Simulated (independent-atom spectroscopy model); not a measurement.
Model calculation of the angle-resolved photoelectron peak ratio of a uniform film on a substrate, with effective attenuation lengths from TPP-2M inelastic mean free paths (nominal band gaps) corrected for elastic scattering by the single-scattering albedo, Dirac-Hartree-Slater cross sections, magic-angle geometry in the dipole approximation. Angles are from the surface normal. Film V (5.54 g/cm³) on Al₂O₃ (3.95 g/cm³), photon energy 9251.7 eV, peaks V 1s (film) and Al 1s (substrate).

Attenuation lengths: 5.10 nm for the film peak in the film, 9.55 nm for the substrate peak in the film and 12.7 nm in the substrate.

**Question.** The model is R = R∞·[1 − exp(−d/(L_f cos θ))]/exp(−d/(L_s cos θ)), with L_f and L_s the lengths of the film and substrate peaks in the film, and R∞ = 4.765 the ratio of the two bulk signals. How thick is the film?

```tsv
emission angle (°)	film/substrate ratio
0	0.780
10	0.792
20	0.830
30	0.902
40	1.02
45	1.11
50	1.22
55	1.37
```

**Answer.** d = 0.83 nm. At normal emission 1 − exp(−d/L_f) = 0.150 and exp(−d/L_s) = 0.917, which gives R ≈ 0.780.
